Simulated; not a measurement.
Input, command and steps of a relaxation.

```yaml
crystal:
  lattice:
    - [0.0005325519, -0.0004744869, -7.1725385313]
    - [3.8942263402, -6.7488486497, -0.0007320398]
    - [-7.7573952129, 0.0179310373, 0.0005756835]
  atoms:
    - { symbol: Zr, position: [0.2495760863, 0.9979204011, 0.7591142896] }
    - { symbol: Zr, position: [0.7498858074, 0.9968517196, 0.7535230664] }
    - { symbol: Zr, position: [0.2496515232, 0.763475686, 0.0036150914] }
    - { symbol: Zr, position: [0.7500351519, 0.7598903641, 0.0043218349] }
    - { symbol: Zr, position: [0.2501081051, 0.2412526864, 0.2381667854] }
    - { symbol: Zr, position: [0.7494651565, 0.2450924028, 0.2394013566] }
    - { symbol: Zr, position: [0.5004783506, 0.001560513, 0.4032971419] }
    - { symbol: Zr, position: [0.9990706651, 0.0015742096, 0.4032735155] }
    - { symbol: Zr, position: [0.5071002417, 0.4050610406, 0.002699058] }
    - { symbol: Zr, position: [0.9924551549, 0.4047431365, 0.0025934737] }
    - { symbol: Zr, position: [0.5016470901, 0.601499792, 0.6023593964] }
    - { symbol: Zr, position: [0.9977468719, 0.6010068027, 0.6018243633] }
    - { symbol: Co, position: [0.5061524638, 0.0016229344, 0.0014224742] }
    - { symbol: Co, position: [0.9933863611, 0.0020691672, 0.0018453024] }
    - { symbol: Sb, position: [0.2498390336, 0.3349007947, 0.6695614673] }
    - { symbol: Sb, position: [0.7497086659, 0.3338279201, 0.6654612903] }
    - { symbol: Sb, position: [0.2498212648, 0.6665724122, 0.3335684265] }
  symmetry: { detect: false }
basis:
  ecutwfc: 420
kpoints:
  mp_grid: { grid: [3, 3, 3] }
hamiltonian:
  xc: pbe
scf:
  occupations: { method: gaussian, width: 0.1 }
  lower_state_search: "off"
output:
  forces: true
  stress: true
  eigenvalues: true
relax:
  adjacent_minimum: "off"
  f_tol: 0.04
  max_steps: 25
  cell: { stress_tol: 0.3 }
```

```bash
dft run input.yaml --threads 4 --pin off --max-ram 9216MiB --backend cpu --events-out ev --progress --plain --runs-dir out
```

Method: DFT PBE, scalar-relativistic, plane waves, PAW.

Of 4 frames 4 are shown, positions in Å and forces in eV/Å; the SCF threshold varies from step to step. Steps run on the plane waves of an earlier cell, with a Pulay correction in the pressure. The basis is chosen afresh for the last frame, the zero of the energies, and can be on the way; energy and pressure step there, also at an unchanged geometry. The mark taken_back stands on steps that the optimiser undid.

```xyz
17
Lattice="0.0005 -0.0005 -7.1725 3.8942 -6.7488 -0.0007 -7.7574 0.0179 0.0006" Properties=species:S:1:pos:R:3:forces:R:3 pbc="T T T" step=1 free_energy_over_end_meV_per_atom=0.94 pressure_GPa=-0.10
Zr   -2.0025   -6.7213   -1.7904    0.0150   -0.0810   -0.0010
Zr   -1.9630   -6.7144   -5.3789    0.0370   -0.0790    0.0010
Zr    2.9452   -5.1526   -1.7912   -0.0700    0.0190    0.0010
Zr    2.9261   -5.1287   -5.3802   -0.0170    0.0890    0.0030
Zr   -0.9079   -1.6240   -1.7939   -0.1040   -0.1300    0.0060
Zr   -0.9023   -1.6502   -5.3756   -0.2420   -0.1170   -0.0030
Zr   -3.1222   -0.0035   -3.5895    0.0360    0.0180   -0.0660
Zr   -3.1217   -0.0039   -7.1656    0.0370    0.0100    0.0640
Zr    1.5567   -2.7339   -3.6375    0.0390    0.0470    0.0290
Zr    1.5566   -2.7320   -7.1187    0.0370    0.0390   -0.0330
Zr   -2.3301   -4.0489   -3.5982    0.0750    0.0930   -0.0520
Zr   -2.3276   -4.0458   -7.1565    0.0710    0.0800    0.0470
Co   -0.0044   -0.0112   -3.6304    0.0450    0.0340    0.0410
Co   -0.0057   -0.0144   -7.1251    0.0480    0.0370   -0.0410
Sb   -3.8897   -2.2483   -1.7918    0.0110   -0.0220    0.0050
Sb   -3.8618   -2.2414   -5.3772    0.0010   -0.0260   -0.0030
Sb    0.0083   -4.4927   -1.7921   -0.0190   -0.0110    0.0030
17
Lattice="-0.0003 0.0006 -7.1033 3.8986 -6.7351 0.0007 -7.7910 0.0035 -0.0003" Properties=species:S:1:pos:R:3:forces:R:3 pbc="T T T" step=2 free_energy_over_end_meV_per_atom=1.17 pressure_GPa=0.36 taken_back
Zr   -2.0141   -6.7385   -1.7731   -0.1660    0.1070   -0.0040
Zr   -1.9809   -6.7392   -5.3257   -0.1530    0.1070    0.0020
Zr    2.9316   -5.1284   -1.7725    0.1560   -0.1100   -0.0070
Zr    2.9336   -5.0877   -5.3258    0.0260   -0.2060    0.0020
Zr   -0.9449   -1.6527   -1.7749    0.2040    0.1830    0.0000
Zr   -0.9671   -1.6633   -5.3248    0.2680    0.0780   -0.0020
Zr   -3.1252    0.0023   -3.5799   -0.0660   -0.0240   -0.0070
Zr   -3.1242    0.0011   -7.0723   -0.0690   -0.0090    0.0080
Zr    1.5632   -2.7098   -3.5884   -0.0480   -0.0530    0.0270
Zr    1.5618   -2.7103   -7.0634   -0.0440   -0.0480   -0.0170
Zr   -2.3196   -4.0380   -3.5824   -0.0540   -0.0510   -0.0120
Zr   -2.3193   -4.0388   -7.0697   -0.0560   -0.0430    0.0190
Co   -0.0104   -0.0148   -3.5930    0.0300    0.0280    0.0170
Co   -0.0109   -0.0163   -7.0581    0.0310    0.0300   -0.0200
Sb   -3.8951   -2.2551   -1.7734   -0.0440   -0.0010   -0.0100
Sb   -3.8902   -2.2518   -5.3268   -0.0470    0.0260    0.0070
Sb   -0.0018   -4.4960   -1.7736    0.0320   -0.0150   -0.0050
17
Lattice="0.0000 0.0001 -7.1377 3.8910 -6.7413 0.0001 -7.7824 -0.0003 0.0000" Properties=species:S:1:pos:R:3:forces:R:3 pbc="T T T" step=3 free_energy_over_end_meV_per_atom=0.00 pressure_GPa=-0.04
Zr   -2.0257   -6.7358   -1.7822    0.0200    0.0050   -0.0050
Zr   -1.9963   -6.7363   -5.3523    0.0110   -0.0150    0.0040
Zr    2.9409   -5.1407   -1.7826   -0.0270    0.0120   -0.0030
Zr    2.9272   -5.1151   -5.3525    0.0010    0.0170    0.0040
Zr   -0.9241   -1.6355   -1.7827   -0.0050   -0.0320   -0.0040
Zr   -0.9372   -1.6596   -5.3521   -0.0310   -0.0150    0.0040
Zr   -3.1305   -0.0037   -3.5984    0.0040   -0.0020    0.0040
Zr   -3.1303   -0.0070   -7.1050    0.0040   -0.0020   -0.0030
Zr    1.5547   -2.7234   -3.6034    0.0040    0.0070    0.0170
Zr    1.5577   -2.7212   -7.1002    0.0040    0.0060   -0.0150
Zr   -2.3267   -4.0469   -3.5996    0.0050    0.0050    0.0080
Zr   -2.3296   -4.0450   -7.1038    0.0050    0.0040   -0.0070
Co   -0.0033   -0.0103   -3.6065    0.0040    0.0030    0.0080
Co   -0.0033   -0.0112   -7.0972    0.0040    0.0060   -0.0080
Sb   -3.8956   -2.2576   -1.7849    0.0010    0.0000    0.0080
Sb   -3.8925   -2.2565   -5.3502   -0.0040   -0.0010   -0.0030
Sb   -0.0034   -4.5032   -1.7792    0.0010   -0.0010   -0.0120
17
Lattice="0.0000 0.0001 -7.1377 3.8910 -6.7413 0.0001 -7.7824 -0.0003 0.0000" Properties=species:S:1:pos:R:3:forces:R:3 pbc="T T T" step=4 free_energy_over_end_meV_per_atom=0.00 pressure_GPa=-0.04
Zr   -2.0257   -6.7358   -1.7822    0.0200    0.0050   -0.0050
Zr   -1.9963   -6.7363   -5.3523    0.0110   -0.0150    0.0040
Zr    2.9409   -5.1407   -1.7826   -0.0270    0.0120   -0.0030
Zr    2.9272   -5.1151   -5.3525    0.0010    0.0170    0.0040
Zr   -0.9241   -1.6355   -1.7827   -0.0050   -0.0320   -0.0040
Zr   -0.9372   -1.6596   -5.3521   -0.0310   -0.0150    0.0040
Zr   -3.1305   -0.0037   -3.5984    0.0040   -0.0020    0.0040
Zr   -3.1303   -0.0070   -7.1050    0.0040   -0.0020   -0.0030
Zr    1.5547   -2.7234   -3.6034    0.0040    0.0070    0.0170
Zr    1.5577   -2.7212   -7.1002    0.0040    0.0060   -0.0150
Zr   -2.3267   -4.0469   -3.5996    0.0050    0.0050    0.0080
Zr   -2.3296   -4.0450   -7.1038    0.0050    0.0040   -0.0070
Co   -0.0033   -0.0103   -3.6065    0.0040    0.0030    0.0080
Co   -0.0033   -0.0112   -7.0972    0.0040    0.0060   -0.0080
Sb   -3.8956   -2.2576   -1.7849    0.0010    0.0000    0.0080
Sb   -3.8925   -2.2565   -5.3502   -0.0040   -0.0010   -0.0030
Sb   -0.0034   -4.5032   -1.7792    0.0010   -0.0010   -0.0120
```

It took 51 s on 4 threads of Intel(R) Xeon(R) 6975P-C (Granite Rapids), with other jobs on the host, peak memory 1.6 GiB.

The k mesh is coarse. Spin polarisation was left out, and a magnetic state may lie lower.